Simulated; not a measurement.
GdN (rock salt, Fm-3m) at seven volumes, r²SCAN in a plane-wave PAW code, scaled uniformly. One row is withheld.

| V (Å³/atom) | P (GPa) |
|---|---|
| 13.997 | 18.10 |
| 14.458 | 11.11 |
| 14.920 | 5.13 |
| 15.381 | 0.00 |
| 15.843 | -4.42 |
| 16.304 | -8.22 |
| 16.765 | ? |

Task: Fit the shown pressures and predict the withheld one.

Result: P = (3/2)B₀(x^(7/2) − x^(5/2))[1 + (3/4)(B′ − 4)(x − 1)] with x = (V₀/V)^(2/3). Least squares on the six rows gives V₀ = 15.381 Å³/atom, B₀ = 159 GPa, B′ = 4.05. At V = 16.765, x = 0.9442 and P = -11.51 GPa. The run itself gave -11.46 GPa.

The cell was relaxed with r²SCAN under the symmetry of its start. The final state is ferromagnetic, chosen from 3 collinear starts compared on coarse meshes (ties went to the first, and starts can fall back to one state), not a proven ground state. The 4f shell is in the valence, and the state reached may lie above the lowest one. Other orbital occupations within this spin state were not tried. No Hubbard U is applied. Spin–orbit coupling is left out wherever it is not named.

Potentials: the later of the program's two PAW sets.
